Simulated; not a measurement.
TiS2 (CdI2 type, space group No. 164) at seven volumes, plane-wave PAW LDA, shape and atoms relaxed at each. One row is withheld.

```tsv
V (Å³/atom)	P (GPa)
15.720	6.29
16.239	3.70
16.757	1.62
17.275	0.01
17.793	-1.15
18.312	-1.88
18.830	?
```

Question: Fit the third-order Birch–Murnaghan equation of state to the shown pressures and predict the withheld one.

Answer: P = (3/2)B₀(x^(7/2) − x^(5/2))[1 + (3/4)(B′ − 4)(x − 1)] with x = (V₀/V)^(2/3). Least squares on the six rows gives V₀ = 17.295 Å³/atom, B₀ = 43.9 GPa, B′ = 8.97. At V = 18.830, x = 0.9449 and P = -2.50 GPa. The run itself gave -2.10 GPa.

Space group P-3m1 (CdI2 type). The cell was relaxed with LDA under the symmetry of its start; phonons on a q-mesh show no instability. No spin polarisation was allowed. A crystal of weakly bound layers computed without a dispersion correction: the cell and the soft elastic constants depend strongly on that.

Potentials: the later of the program's two PAW sets.
